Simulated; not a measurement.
A distorted cell of hypothetical SiGe (wurtzite):

```
CELL_PARAMETERS angstrom
      7.80103     0.00000     0.00000
     -1.95026     3.37794     0.00000
      0.00000     0.00000     6.44366
ATOMIC_POSITIONS crystal
  Ge 0.33411 0.33411 0.99558
  Ge 0.83255 0.33255 0.00366
  Ge 0.16589 0.66589 0.49558
  Ge 0.66745 0.66745 0.50366
  Si 0.34336 0.34336 0.63554
  Si 0.82330 0.32330 0.61562
  Si 0.15664 0.65664 0.13554
  Si 0.67670 0.67670 0.11562
```

Calculation: PBEsol (plane waves to 420 eV, PAW, scalar-relativistic). k mesh 5×10×5 (Γ-centred), Fermi-Dirac smearing 0.05 eV. Stress and pressure are positive under compression. As the smearing reaches across the gap at some points, energies and forces of such displacements shift with the k mesh and the smearing. SiGe was placed on the wurtzite prototype; in this space group it isn't among the measured cells at hand, so it is a hypothetical phase, unless it forms under other conditions. SiGe was relaxed with its symmetry unable to fall.

Question: Predict the force on every atom, in eV/Å.

Answer: 
```
atom      Fx      Fy      Fz
----  ------  ------  ------
Ge1   -0.183  -0.105   1.211
Ge2    0.206   0.119  -1.044
Ge3    0.183   0.105   1.211
Ge4   -0.206  -0.119  -1.044
Si5   -0.939  -0.542  -1.152
Si6    1.001   0.578   0.985
Si7    0.939   0.542  -1.152
Si8   -1.001  -0.578   0.985
```

Question: Give the stress tensor in GPa and the pressure.

Answer: 
```
    0.3     -0.2      0.0
   -0.2      0.6      0.0
    0.0      0.0      0.8
```
The pressure, a third of the trace, is 0.6 GPa.

(For displaced atoms, the force is minus the slope of the energy, and its curvature is a force constant, which sets phonon frequencies.)
